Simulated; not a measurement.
Starting cell, Na2S (anti-fluorite):

```
CELL_PARAMETERS angstrom
      0.00000     6.56784     6.56784
      3.28392     0.00000     3.28392
      3.28392     3.28392     0.00000
ATOMIC_POSITIONS crystal
  Na 0.12500 0.25000 0.25000
  Na 0.62500 0.25000 0.25000
  Na 0.37500 0.75000 0.75000
  Na 0.87500 0.75000 0.75000
  S  0.00000 0.00000 0.00000
  S  0.50000 0.00000 0.00000
```

The atoms are displaced by Q × the pattern below (from a DFPT mode at L = (0.5, 0.0, 0.0), largest move 1; Q in Å), at fixed cell. (q is in reciprocal vectors of the primitive cell; the cell shown is doubled to hold the pattern.)

| atom | x | y | z |
|---|---|---|---|
| Na1 | 0.039 | -0.039 | -0.039 |
| Na2 | -0.039 | 0.039 | 0.039 |
| Na3 | -0.039 | 0.039 | 0.039 |
| Na4 | 0.039 | -0.039 | -0.039 |
| S5 | -0.577 | 0.577 | 0.577 |
| S6 | 0.577 | -0.577 | -0.577 |

The numbers are results of PBE (plane waves to 420 eV, PAW, scalar-relativistic), not measurements. k mesh 9×9×9 (Γ-centred), Fermi-Dirac smearing 0.05 eV. The energy includes the smearing's −TS. Na2S was relaxed with its symmetry unable to fall. The zero of ΔE is the undisplaced structure.

| Q (Å) | ΔE (meV/cell) |
|---|---|
| -0.1000 | 55.5 |
| -0.0833 | 38.5 |
| -0.0667 | 24.6 |
| -0.0500 | 13.8 |
| -0.0333 | withheld |
| -0.0167 | 1.5 |
| 0.0000 | 0.0 |
| 0.0167 | 1.5 |
| 0.0333 | withheld |
| 0.0500 | 13.8 |
| 0.0667 | 24.6 |
| 0.0833 | 38.5 |
| 0.1000 | 55.5 |

Fit an even polynomial form (powers 2, 4) to the given rows and predict ΔE at Q = -0.0333.

Least squares on the 11 given rows: ΔE = (5520)·Q² + (3190)·Q⁴, in meV/cell with Q in Å; root-mean-square residual 0.03 meV/cell. At -0.0333 the fit gives 6.1 meV/cell; the calculation gives 6.1 meV/cell, the same to the digits shown. The quadratic term alone would give 6.1 meV/cell.

(For displaced atoms, the force is minus the slope of the energy, and its curvature is a force constant, which sets phonon frequencies.)
